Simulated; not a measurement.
A distorted cell of YN (rock salt):

```
CELL_PARAMETERS angstrom
      0.00000     2.42808     2.42808
      2.42808     0.00000     2.42808
      2.42808     2.42808     0.00000
ATOMIC_POSITIONS crystal
  Y  0.00757 0.00757 0.99243
  N  0.45195 0.45195 0.54805
```

Method: PBEsol (plane waves to 420 eV, PAW, scalar-relativistic). k mesh 12×12×12 (Γ-centred), Fermi-Dirac smearing 0.05 eV. Stress and pressure are positive under compression. The relaxation of YN began in P3_121 and ended in undistorted rock salt (Fm-3m); the atoms were then displaced from it at fixed cell. YN is run without spin polarisation. YN was relaxed with its symmetry unable to fall.

What forces act on the atoms (eV/Å, Cartesian)?


| atom | Fx | Fy | Fz |
|---|---|---|---|
| Y1 | 0.000 | 0.000 | -1.422 |
| N2 | 0.000 | 0.000 | 1.422 |

What is the stress tensor (GPa)?


```
   -1.5      0.0      0.0
    0.0     -1.5      0.0
    0.0      0.0     14.3
```
The pressure, a third of the trace, is 3.8 GPa.

(A displaced cell: forces are minus the slopes of the energy, force constants its curvatures, and phonons follow from these.)
